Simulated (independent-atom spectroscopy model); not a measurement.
Simulated microprobe data: single-scattering Monte Carlo (8000 tracks, Dirac elastic cross sections, Joy-Luo stopping), k-ratios against notional pure-element standards, absorption on the way out, no fluorescence or Coster-Kronig feeding. H to Be give no line.

Question: At 15 keV and take-off angle 52.5° a compound of density 10.474 g/cm³ gives the k-ratios Mn Kα 0.153, Pd Lα 0.836. It holds only these elements. What is its simplest formula?

Answer: The composition follows by iterating the matrix correction: MnPd₃, with mass fractions Mn 14.7 %, Pd 85.3 %. The matrix corrections, mass fraction over k-ratio, are Mn 0.96, Pd 1.02; the escaping fractions of the generated X-rays are Mn 0.94, Pd 0.90.

Run: 0.44 s of CPU time on 1 thread of Intel(R) Xeon(R) Processor @ 2.60GHz (shared host), peak memory 0.87 GiB. The time includes the standards where they had not yet been cached.
